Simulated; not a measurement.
## Structures of BeGe2: which is lowest?

Plane-wave DFT with scalar-relativistic PAW potentials, cutoff 420 eV, Γ-centred meshes chosen by cell and gap, Gaussian smearing with energies taken to zero width. Every cell was relaxed (cell and atoms) in a run of its own, within the symmetry of its start. Functional: PBE.

Relaxed structures (starts from databases or built by putting these elements on another compound's sites):
A. R-3m, 3 atoms in the computed cell, a = 4.096 Å, c = 10.174 Å; sites (symmetry × multiplicity) Be -3m × 3, Ge 3m × 6; start: built
B. I4_1/amd, 6 atoms in the computed cell, a = 2.876 Å, c = 23.511 Å; sites (symmetry × multiplicity) Be -4m2 × 4, Ge 2mm. × 8; start: built

Rank them by energy. Could pressure change the order?

```tsv
structure	group	E − E(lowest) (meV/atom)	V (Å³/atom)	gap on mesh (eV)
A	R-3m	0.0	16.43	0.00
B	I4_1/amd	106	16.20	0.00
```

A is lowest, 106 meV/atom under B. The two lowest differ in volume by under 3 %, too little for a first-order estimate of what pressure does to that pair (other pairs aren't weighed here); with rigid cells even 3 % in favour of the higher one would need about 35 GPa. Other structures may lie lower than all of these, and vibrations aren't counted.

Of two timed runs behind this (PBE cell relaxation; inputs of 3 to 6 atoms), the shorter took 52 s of wall time and the longer 12 min, on one thread of Intel Xeon Platinum 8259CL (Skylake/Cascade Lake), where recorded. Some hosts were shared, and the program was a development build.
